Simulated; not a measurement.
Relaxed-ion elastic tensor of AlAg (rock salt, Fm-3m) in GPa (Voigt order), PBEsol (plane waves, PAW); density 5.95 g/cm³, 18.82 Å³ per atom.

|  | 1 | 2 | 3 | 4 | 5 | 6 |
|---|---|---|---|---|---|---|
| 1 | 141 | 44.4 | 44.4 | 0.0 | 0.0 | 0.0 |
| 2 | 44.4 | 141 | 44.4 | 0.0 | 0.0 | 0.0 |
| 3 | 44.4 | 44.4 | 141 | 0.0 | 0.0 | 0.0 |
| 4 | 0.0 | 0.0 | 0.0 | -14.8 | 0.0 | 0.0 |
| 5 | 0.0 | 0.0 | 0.0 | 0.0 | -14.8 | 0.0 |
| 6 | 0.0 | 0.0 | 0.0 | 0.0 | 0.0 | -14.8 |

Question: Is the crystal mechanically stable?

Answer: No: the smallest eigenvalue of C is -14.8 GPa.

The start of the workflow was typed in or built on a structure type; neither database checked (COD, Materials Project) lists it. Its standing as an ambient phase is unchecked. The PBEsol relaxation kept the symmetry of its start. At this level the phase is mechanically unstable. No spin polarisation was allowed. The volume moved by 18 % from the start of the relaxation. Its formation energy is positive at this level, so the cell may be metastable or incomplete. As this level gives no gap, shear constants depend on the k-mesh and smearing (Fermi–Dirac, 0.1 eV here).

Potentials: the earlier of the program's two PAW sets. The files were generated under PBE; for other functionals the program regenerates the frozen cores, and for LDA and PBEsol the local potential too.
